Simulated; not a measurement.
**Two-dimensional Si, first-principles data**

Si:
```
CELL_PARAMETERS angstrom
      5.43862     0.00000     0.00000
      0.00000     5.43862     0.00000
      0.00000     0.00000    26.00000
ATOMIC_POSITIONS crystal
  Si 0.79596 0.50000 0.50000
  Si 0.20404 0.50000 0.50000
  Si 0.50000 0.79596 0.50000
  Si 0.50000 0.20404 0.50000
```
Free-standing layer in the xy plane with vacuum along z and no interaction between images.

Method: the unnamed program at the PBE level (PAW). Lattice and atoms are relaxed at this level; other levels are named.

**Structure**

```
Quantity                                     Value
-------------------------------------  -----------
In-plane lattice                       a = 5.439 Å
Distance between the outermost nuclei       0.00 Å
```

**Electronic structure**

```
Quantity                Result
--------------------  --------
Electronic character  metallic
Work function          4.71 eV
```

Space group P4/mmm. The layer was typed in or built on a layer type; whether it exists free-standing was not checked. It is flat by the symmetry kept. Symmetry was held in the PBE relaxation; whether a distortion lowers the energy is not shown.

Potentials: the later of the program's two PAW sets.
